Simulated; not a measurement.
SiO$_{2}$:
```yaml
crystal:
  lattice:
    - [2.62441, 0.00000, 0.00000]
    - [-1.31220, 2.27280, 0.00000]
    - [0.00000, 0.00000, 11.65250]
  atoms:
    - { symbol: Si, position: [0.33333, 0.66667, 0.25000] }
    - { symbol: Si, position: [0.66667, 0.33333, 0.75000] }
    - { symbol: O, position: [0.33333, 0.66667, 0.65668] }
    - { symbol: O, position: [0.66667, 0.33333, 0.15668] }
    - { symbol: O, position: [0.66667, 0.33333, 0.34332] }
    - { symbol: O, position: [0.33333, 0.66667, 0.84332] }
```

Relaxed with PBE. Independent-particle spectrum: no excitons, no local fields, no scissors shift; 0.1 eV broadening; ε₁ of the summed bands alone.

Problem. Tabulate the dielectric function from DFT-PBE with PAW potentials.

Solution. 

| E (eV) | ε₁ xx | ε₂ xx | ε₁ zz | ε₂ zz |
|---|---|---|---|---|
| 0.0 | 3.44 | 0.00 | 3.08 | 0.00 |
| 0.5 | 3.44 | 0.00 | 3.09 | 0.00 |
| 1.0 | 3.46 | 0.00 | 3.12 | 0.00 |
| 1.5 | 3.50 | 0.00 | 3.15 | 0.00 |
| 2.0 | 3.56 | 0.00 | 3.22 | 0.00 |
| 2.5 | 3.63 | 0.00 | 3.31 | 0.00 |
| 3.0 | 3.74 | 0.00 | 3.44 | 0.00 |
| 3.5 | 3.88 | 0.00 | 3.66 | 0.00 |
| 4.0 | 4.08 | 0.00 | 4.19 | 0.02 |
| 4.5 | 4.38 | 0.00 | 4.46 | 0.89 |
| 5.0 | 4.98 | 0.01 | 4.53 | 1.56 |
| 5.5 | 5.61 | 1.63 | 4.13 | 3.69 |
| 6.0 | 4.76 | 1.65 | 0.60 | 1.62 |
| 6.5 | 4.87 | 1.54 | 2.63 | 0.41 |
| 7.0 | 5.57 | 1.55 | 3.15 | 0.88 |
| 7.5 | 9.40 | 4.00 | 3.25 | 1.13 |
| 8.0 | 0.41 | 7.39 | 3.24 | 1.19 |
| 8.5 | 1.45 | 3.44 | 3.49 | 1.25 |
| 9.0 | 2.40 | 2.58 | 3.88 | 1.55 |
| 9.5 | 2.97 | 4.59 | 4.15 | 2.30 |
| 10.0 | 2.49 | 2.12 | 3.27 | 3.97 |
| 10.5 | 2.03 | 3.03 | 1.06 | 5.99 |
| 11.0 | 2.89 | 3.49 | 1.61 | 2.32 |
| 11.5 | 2.39 | 4.29 | 2.40 | 2.87 |
| 12.0 | -0.27 | 3.76 | 2.87 | 2.73 |

Problem. From ε at 5.3 eV (xx: 5.86 + 0.69i), find n, k, the normal reflectivity and the absorption coefficient.

Solution. n = 2.42, k = 0.142, R = 17 %, α = 2kE/ħc = 76000 cm⁻¹.

With all bands, ε∞ without local fields is 3.59 (xx = yy), 3.26 (zz).

Space group P6_3/mmc. The cell is a constructed one: a structure type filled with these elements; the Crystallography Open Database files this formula in space group No. 194, but the cells were not matched. It is not the phase usual at ambient conditions (space group No. 92, 152, 154). Symmetry was held in the PBE relaxation; whether a distortion lowers the energy is not shown. The volume moved by 58 % from the start of the relaxation. A crystal of weakly bound layers computed without a dispersion correction: the cell and the soft elastic constants depend strongly on that.

Potentials: the later of the program's two PAW sets.
